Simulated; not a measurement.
A distorted cell of PbTe (rock salt):

```
CELL_PARAMETERS angstrom
      0.00000     6.37986     6.37986
      3.18993     0.00000     3.18993
      3.18993     3.18993     0.00000
ATOMIC_POSITIONS crystal
  Te 0.25000 0.42932 0.54564
  Te 0.75000 0.57068 0.45436
  Pb 0.00000 0.00000 0.00000
  Pb 0.50000 0.00000 0.00000
```

These are LDA (plane waves to 420 eV, PAW, scalar-relativistic) values and carry that method's errors. k mesh 9×9×9 (Γ-centred), Fermi-Dirac smearing 0.05 eV. Compression counts positive. PbTe was relaxed with its symmetry unable to fall. Spin-orbit coupling is left out, though Pb and Te are heavy. The relaxation of PbTe began in Pnma and ended in this group.

Q: Predict the force on every atom, in eV/Å.

A: 
| atom | Fx | Fy | Fz |
|---|---|---|---|
| Te1 | 0.347 | -0.663 | 1.123 |
| Te2 | -0.347 | 0.663 | -1.123 |
| Pb3 | 0.000 | 0.000 | 0.000 |
| Pb4 | 0.000 | 0.000 | 0.000 |

Q: Give the stress tensor in GPa and the pressure.

A: 
```
  -0.10     0.10    -0.48
   0.10     0.95     0.79
  -0.48     0.79     3.05
```
The pressure, a third of the trace, is 1.30 GPa.

(A displaced cell: forces are minus the slopes of the energy, force constants its curvatures, and phonons follow from these.)
